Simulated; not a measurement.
ThS (Fm-3m): lattice vibrations

```xyz
2
Lattice="0.0000 2.8410 2.8410 2.8410 0.0000 2.8410 2.8410 2.8410 0.0000" Properties=species:S:1:pos:R:3 pbc="T T T"
Th    0.0000    0.0000    0.0000
S     2.8410    2.8410    2.8410
```

Computed, not measured; unless marked otherwise by PBEsol, all-electron LAPW, scalar-relativistic. k mesh 12×12×12, Fermi-Dirac smearing of 0.080 eV, basis error target 1 meV/atom. The lattice is the database's; the atoms were relaxed by PAW.

Atoms are displaced by 0.01 Å in the smallest supercells that hold the wave vectors of a 2×2×2 mesh. Negative values stand for unstable modes.

(1) What are the phonon energies at the solved wave vectors, in cm⁻¹?

(2) Is the structure dynamically stable at these wave vectors?

(3) How do the optical zone-centre modes decompose, and which are active?

(4) How well do frozen-core PAW files reproduce these all-electron values?

(5) The cell is scaled evenly to 45.173 and 46.549 Å³ (from 45.861), with free atoms relaxed and the shape held. What are the mode Grüneisen parameters γ = −d ln ω/d ln V?

## Answers

(1) 

| q | point | modes (cm⁻¹) |
| --- | --- | --- |
| 0.000 0.000 0.000 | Gamma | 284.3 (×3) |
| 0.500 0.000 0.000 | L | 100.3 (×2), 109.0, 302.3 (×2), 306.3 |
| 0.500 0.500 0.000 | X | 69.9 (×2), 71.3, 283.1 (×2), 287.2 |

(2) Yes, no mode is unstable there; wave vectors off this mesh aren't tested.

(3) Point group m-3m: Γ_opt = T1u.

| label | cm⁻¹ | activity | mostly |
| --- | --- | --- | --- |
| T1u | 284.3 | IR | S (88 %) |

In a metal the activity is that of symmetry alone; free carriers screen the infrared modes.

(4) With a cutoff of 420 eV and displacements of 0.0025 Å, the r.m.s. difference over the modes is 0.1 cm⁻¹; the largest difference is 71.5 (PAW) against 71.3 cm⁻¹ (LAPW).

(5) For the highest mode, 314.1 cm⁻¹ in the small cell and 298.6 in the large one give γ ≈ 1.69. From the change of the dynamical matrix on each mode:

| point | cm⁻¹ | γ |
| --- | --- | --- |
| Gamma | 284.3 | 1.97 |
| L | 100.3 | 2.11 |
| L | 109.0 | 2.49 |
| L | 302.3 | 1.64 |
| L | 306.3 | 1.68 |
| X | 69.9 | 0.53 |
| X | 71.3 | 1.37 |
| X | 283.1 | 1.95 |
| X | 287.2 | 2.02 |

Weighted by the modes' heat capacities at 300 K, the mean on this mesh is 1.72; it moves with the q mesh, and a coarse one overweights the zone boundary.

Keep in mind: responses of metals move with mesh and smearing; no spin-orbit coupling on heavy atoms; the frozen-core PAW files of the compared runs were fitted under PBE, their cores solved anew for this functional.

Time and hardware: of two of the runs behind this (PBEsol phonon), the shorter needed 2.8 min of wall time and the longer 15 min, on one thread of Intel Xeon Platinum 8375C (Ice Lake). Launch command: `dft run input.yaml --threads 1 --pin off --max-ram 3072MiB --backend cpu --events-out ev --progress --plain --runs-dir out`. The hosts were shared with other jobs. The program was a development build.
